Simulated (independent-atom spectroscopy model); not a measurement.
## X-ray reflectivity of Al / Ru / Cr / ZrO₂ / Si

Calculated: specular X-ray reflectivity by Parratt recursion with Névot-Croce roughness and Henke factors; no beam divergence or background; θ is the grazing angle of incidence, not 2θ. Photon energy 6930.3 eV; layers from the top.

| layer | density (g/cm³) | thickness (nm) | roughness of its top (nm) |
| --- | --- | --- | --- |
| Al | 2.49 | 25.7 | 0.44 |
| Ru | 11.99 | 1.82 | 0.61 |
| Cr | 6.75 | 3.86 | 0.61 |
| ZrO₂ | 4.87 | 8.88 | 0.25 |
| Si | 2.33 | substrate | 0.27 |

(θ (°), log₁₀ R): (0.080, -0.01), (0.110, -0.01), (0.140, -0.01), (0.170, -0.02), (0.200, -0.02), (0.230, -0.04), (0.260, -0.06), (0.290, -0.19), (0.320, -0.41), (0.350, -0.21), (0.380, -0.29), (0.410, -0.60), (0.440, -0.89), (0.470, -0.88), (0.500, -0.87), (0.530, -0.93), (0.560, -1.11), (0.590, -1.28), (0.620, -1.23), (0.650, -1.18), (0.680, -1.28), (0.710, -1.56), (0.740, -1.96), (0.770, -2.23), (0.800, -2.13), (0.830, -1.97), (0.860, -1.90), (0.890, -1.97), (0.920, -2.18), (0.950, -2.38), (0.980, -2.35), (1.010, -2.28), (1.040, -2.34), (1.070, -2.52), (1.100, -2.76), (1.130, -2.97), (1.160, -2.93), (1.190, -2.67), (1.220, -2.48), (1.250, -2.44)

The reflectivity stays below one half from 0.41° on. Away from its ends the grid shows 6 minima deeper than 0.02 in log₁₀ R, and log₁₀ R is -2.4 at 1.25°.
